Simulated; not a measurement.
MgAl$_{3}$N$_{3}$O in space group Pm (No. 6; Pearson symbol mP8) under volume change, DFT-PBE with PAW potentials, shape and atoms relaxed at each volume.

```
V (Å³/atom)  E − E(relaxed) (meV/atom)     P (GPa)  gap on the k-mesh (eV)
-----------  -------------------------  ----------  ----------------------
10.149                      (withheld)  (withheld)              (withheld)
10.484                      (withheld)  (withheld)              (withheld)
10.819                             5.2        5.11                    1.93
11.153                             0.0        0.01                    1.77
11.488                             4.7       -4.37                    1.63
11.822                            17.8       -8.11                    1.49
12.157                            38.1      -11.30                    1.37
```

Task: What belongs in the gaps?

Result: 
- 10.149, E − E(relaxed) (meV/atom): 52.0
- 10.149, P (GPa): 17.93
- 10.149, gap on the k-mesh (eV): 2.30
- 10.484, E − E(relaxed) (meV/atom): 21.9
- 10.484, P (GPa): 11.04
- 10.484, gap on the k-mesh (eV): 2.11

Task: What does a third-order Birch–Murnaghan fit give for V₀, B₀ and B′?

Result: V₀ = 11.15 Å³/atom, B₀ = 157 GPa, B′ = 4.1.

Task: How does the gap respond to pressure near equilibrium?

Result: dE_g/d ln V ≈ -5.1 eV, so dE_g/dP = −(dE_g/d ln V)/B₀ ≈ 33 meV/GPa (for the gap sampled on this mesh).

The start of the workflow was typed in or built on a structure type; neither database checked (COD, Materials Project) lists it. Its standing as an ambient phase is unchecked. The PBE relaxation kept the symmetry of its start; its stability against distortions is not shown here.

Potentials: the earlier of the program's two PAW sets.
